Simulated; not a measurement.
LaN (zinc blende), relaxed with PBEsol (plane waves, PAW): a = b = c = 5.547 Å, α = β = γ = 90.00°.

```
Property                         Value
-------------------------------  -----
gap (eV)                          1.07
ΔH_f (eV/atom)                   -1.28
B₀ by P(V) fit (GPa)              91.8
electron conductivity mass (mₑ)   0.39
```

Problem. The same phase is relaxed and computed with PBE in the same code. What are the cell and these values now?

Solution. a = 5.6130 Å, b = 5.6130 Å, c = 5.6130 Å, α = 90.00°, β = 90.00°, γ = 90.00°.

- gap (eV): 1.17
- ΔH_f (eV/atom): -1.22
- B₀ by P(V) fit (GPa): 86.1
- electron conductivity mass (mₑ): 0.40

Typed or built starts, not in the databases checked: LaN, zinc blende. All cells were relaxed under the symmetry of their starts (and spin orders); stability against distortions was not tested throughout. Scalar-relativistic: spin–orbit coupling is off unless named, which matters more the heavier the elements.

Potentials: the earlier of the program's two PAW sets. The files were generated under PBE; for other functionals the program regenerates the frozen cores, and for LDA and PBEsol the local potential too.

The program is a plane-wave DFT code.

Formation energies count from the lowest solids of the elements computed at the same level, not from gases.
